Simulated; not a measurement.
Task: SiRu (CsCl type, Pm-3m) is relaxed with the unnamed program at the LDA level (PAW). What lattice parameters of the conventional cell result?

Result: a = 2.893 Å.

Task: Is it a metal or does it have a gap at this level?

Result: No gap at this level.

The first step of the workflow began from a Materials Project structure, measured or hypothetical; the Crystallography Open Database copy checked does not list it. Whether it is the stable phase at ambient conditions was not checked. The cell was relaxed with LDA under the symmetry of its start; its stability against distortions is not shown here. No spin polarisation was allowed. Spin–orbit coupling is left out wherever it is not named.

Potentials: the earlier of the program's two PAW sets. The files were generated under PBE; for other functionals the program regenerates the frozen cores, and for LDA and PBEsol the local potential too.
